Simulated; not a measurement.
# Calculated with an electronic-structure code: ThGa₂, relaxation

Run with:

```bash
dft run input.yaml --threads 2 --pin off --max-ram 3584MiB --backend cpu --events-out ev --progress --plain --runs-dir out
```

The input file (plane waves):

```yaml
crystal:
  lattice:
    - [-2.13906614, 2.13906614, 7.4062073]
    - [2.13906614, -2.13906614, 7.4062073]
    - [2.13906614, 2.13906614, -7.4062073]
  atoms:
    - { symbol: Th, position: [0.0, 0.0, 0.0] }
    - { symbol: Th, position: [0.75, 0.25, 0.5] }
    - { symbol: Ga, position: [0.413, 0.413, 0.0] }
    - { symbol: Ga, position: [0.163, 0.663, 0.5] }
    - { symbol: Ga, position: [0.337, 0.837, 0.5] }
    - { symbol: Ga, position: [0.587, 0.587, 0.0] }
  symmetry: { tolerance: 0.0003 }
kpoints:
  mp_grid: { grid: [7, 7, 7], shift: [0, 0, 0] }
magnetization:
  spin_polarized: false
scf:
  occupations: { method: methfessel_paxton, width: 0.1931 }
  lower_state_search: "off"
hamiltonian:
  pseudopotentials: { kind: paw }
  xc: r2scan
basis:
  ecutwfc: 500
  fft_grid_basis: typed
relax:
  max_steps: 80
  cell: { p_target: 0.0 }
  f_tol: 0.03
output:
  forces: true
  stress: true
  eigenvalues: true
  bader: true
  populations: true
  elf: true
  write_potential: true
  volumetric_format: npy
  dos:
    e_range: [-12, 8]
    de: 0.05
    projected: { site_lists: { Ga: [Ga], Th: [Th] } }
  write_density: true
checkpoint:
  read: saved_state
```

Origin of the cell: a database entry, scaled a little.

The saved state is a converged single point of the same cell.

Steps («new basis» is an SCF on plane waves selected anew at the same cell):

```csv
step,ΔF (meV/atom),max force component (eV/Å),P (GPa),volume (Å³),SCF iterations,step was
1,0.0,0.824,-1.62,135.55,6,accepted
2,-17.2,0.171,1.72,130.87,7,accepted
3,-19.6,0.014,0.08,132.94,6,accepted
4,-19.6,0.001,0.00,133.05,6,accepted
5,-19.5,0.001,0.00,133.05,6,new basis
```

Step 1, with forces in eV/Å:

```xyz
6
Lattice="-2.139 2.139 7.406 2.139 -2.139 7.406 2.139 2.139 -7.406" Properties=species:S:1:pos:R:3:forces:R:3 pbc="T T T" step=1
Th    0.000    0.000    0.000    0.000    0.000    0.000
Th    0.000    2.139    3.703    0.000    0.000    0.000
Ga    0.000    0.000    6.118    0.000    0.000    0.824
Ga    2.139    0.000    2.414    0.000    0.000    0.824
Ga    2.139    0.000    4.992    0.000    0.000   -0.824
Ga    0.000    0.000    8.695    0.000    0.000   -0.824
```

Step 2, with forces in eV/Å:

```xyz
6
Lattice="-2.117 2.117 7.303 2.117 -2.117 7.303 2.117 2.117 -7.303" Properties=species:S:1:pos:R:3:forces:R:3 pbc="T T T" step=2
Th    0.000    0.000    0.000    0.000    0.000    0.000
Th    0.000    2.117    3.652    0.000    0.000    0.000
Ga    0.000    0.000    6.078    0.000    0.000    0.171
Ga    2.117    0.000    2.426    0.000    0.000    0.171
Ga    2.117    0.000    4.877    0.000    0.000   -0.171
Ga    0.000    0.000    8.528    0.000    0.000   -0.171
```

Step 5, with forces in eV/Å:

```xyz
6
Lattice="-2.132 2.132 7.317 2.132 -2.132 7.317 2.132 2.132 -7.317" Properties=species:S:1:pos:R:3:forces:R:3 pbc="T T T" step=5
Th    0.000    0.000    0.000    0.000    0.000    0.000
Th    0.000    2.132    3.659    0.000    0.000    0.000
Ga    0.000    0.000    6.098    0.000    0.000    0.001
Ga    2.132    0.000    2.439    0.000    0.000    0.001
Ga    2.132    0.000    4.878    0.000    0.000   -0.001
Ga    0.000    0.000    8.537    0.000    0.000   -0.001
```

```yaml
Free_energy_lowered_by: 19.5 meV/atom
Volume_change: -1.84 %
Final_pressure: 0.00 GPa
Relaxation_steps_listed: 5
```

Caveats: no spin-orbit coupling, though heavy elements are present; the relaxation held the start's symmetry, so the end may be a saddle point; wide smearing.

Time: 160 s of wall time on 2 CPU thread(s) of a shared host, from a saved density.
